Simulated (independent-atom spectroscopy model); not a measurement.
DyHoC₄: X-ray fluorescence

Material: DyHoC₄, density 7.549 g/cm³ (from a DFT-relaxed cell). Calculated with the Sherman equation for a thick sample under monochromatic light: primary fluorescence only, ideal detector. Only a fixed set of main lines is modelled (Kα, Kβ; from Sc Lℓ, Lη, Lα, Lβ1-4,6,15, Lγ1-3; from Gd Mα and Mβ, which are rough), and Siegbahn partners within 80 eV are merged at their weighted mean. Lines under 1 keV or 0.3 % are left out.

Conditions: 17.479 keV photons, incidence 60°, take-off 40° from the surface.

| energy (keV) | assignment | relative intensity | depth (μm) |
| --- | --- | --- | --- |
| 1.291 | Dy Mα1,2 | 0.76 | 0.55 |
| 1.348 | Ho Mα1,2 | 0.78 | 0.27 |
| 5.743 | Dy Lℓ | 2.7 | 2.9 |
| 5.943 | Ho Lℓ | 3.3 | 3.1 |
| 6.491 | Dy Lα1,2 | 84.0 | 3.7 |
| 6.534 | Dy Lη | 1.4 | 3.8 |
| 6.716 | Ho Lα1,2 | 100.0 | 4.0 |
| 6.790 | Ho Lη | 1.7 | 4.1 |
| 7.204 | Dy Lβ4 | 13.1 | 4.6 |
| 7.248 | Dy Lβ1 | 64.7 | 4.6 |
| 7.370 | Dy Lβ3 | 19.1 | 4.8 |
| 7.374 | Dy Lβ6 | 1.1 | 4.8 |
| 7.471 | Ho Lβ4 | 15.3 | 4.9 |
| 7.526 | Ho Lβ1 | 78.2 | 4.9 |
| 7.635 | Ho Lβ6 | 1.3 | 5.1 |
| 7.636 | Dy Lβ2,15 | 19.5 | 5.1 |
| 7.653 | Ho Lβ3 | 22.0 | 5.1 |
| 7.910 | Ho Lβ2,15 | 14.7 | 3.4 |
| 8.426 | Dy Lγ1 | 7.1 | 2.9 |
| 8.737 | Dy Lγ2,3 | 4.5 | 2.7 |
| 8.757 | Ho Lγ1 | 7.6 | 2.7 |
| 9.072 | Ho Lγ2,3 | 4.4 | 2.4 |

The depth is the 1/e sampling depth of each line in this geometry.

No peak is listed for C: its lines are not excited, lie outside the range or fall under the cut.
